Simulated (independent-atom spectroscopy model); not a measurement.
## Ion backscattering of CoSi₄Ni

Material: CoSi₄Ni, density 5.034 g/cm³ (from a DFT-relaxed cell). Calculated for a thin film: kinematic factor at the mean atomic weight, Rutherford cross section in the laboratory frame with L'Ecuyer screening, area = atoms × cross section. Energy loss, isotope splitting and nuclear resonances are left out, resolution is ideal, and atoms about as light as the ion give no peak.

Conditions: 0.2 MeV ¹H ions, scattering angle 160°.

```
energy (keV)  assignment  relative intensity  kinematic factor  cross section (b/sr)
       174.0          Si               100.0            0.8701                  6.68
       187.1          Ni                98.9            0.9356                  26.4
       187.2          Co                92.1            0.9358                  24.6
```
